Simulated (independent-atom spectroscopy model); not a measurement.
## BaZnCO₃F₂: neutron scattering length density

Material: BaZnCO₃F₂, density 4.701 g/cm³ (from a DFT-relaxed cell). Calculated from tabulated bound coherent scattering lengths (real part) and cross sections, with absorption scaled as 1/v; nuclear scattering only.

Wavelength 4.75 Å.

```
Scattering length density                                : 4.34 × 10⁻⁶ Å⁻²
Critical q                                               : 0.0148 Å⁻¹
Absorption coefficient                                   : 0.0555 cm⁻¹
Incoherent coefficient                                   : 0.00216 cm⁻¹
N × coherent cross section (no crystal structure)        : 0.316 cm⁻¹
1/e length, absorption and incoherent                    : 173 mm
X-ray scattering length density at Cu Kα (rₑNΣf₁, Henke) : 35.0 × 10⁻⁶ Å⁻²
```
